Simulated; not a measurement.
KTaO3:
```xyz
5
Lattice="3.9862 0.0000 0.0000 0.0000 3.9862 0.0000 0.0000 0.0000 3.9862" Properties=species:S:1:pos:R:3 pbc="T T T"
K      0.0000     0.0000     0.0000
Ta     1.9931     1.9931     1.9931
O      0.0000     1.9931     1.9931
O      1.9931     1.9931     0.0000
O      1.9931     0.0000     1.9931
```

Relaxed with HSE06. Special points in fractions of this cell's reciprocal vectors: Γ (0.000, 0.000, 0.000); X (0.000, 0.500, 0.000); M (0.500, 0.500, 0.000); R (0.500, 0.500, 0.500).

**Question.** List the band energies nearest the valence-band maximum at these points for DFT-HSE06 with PAW potentials.

**Answer.** In eV from the valence-band maximum; about four levels below and three above (degenerate sets whole), none deeper than 8.9 eV; points with the same levels are listed once.

| k | below | above |
|---|---|---|
| Γ | -1.13 -1.13 -1.13 -0.65 -0.65 -0.65 | 3.58 3.58 3.58 |
| X | -2.28 -1.60 -0.90 -0.90 | 3.75 6.64 6.64 |
| M | -1.80 -1.53 -1.53 -0.04 | 6.69 6.69 8.15 |
| R | -4.18 -4.18 -4.18 0.00 0.00 0.00 | 8.29 8.29 8.29 |

Space group Pm-3m (cubic perovskite). The HSE06 relaxation kept the symmetry of its start. No spin polarisation was allowed. The hybrid was solved on a coarse mesh, the path and, where they were found, the r²SCAN edge points; its band edges are the extreme levels among these. Scalar-relativistic: spin–orbit coupling is off unless named, which matters more the heavier the elements.

Potentials: the later of the program's two PAW sets.
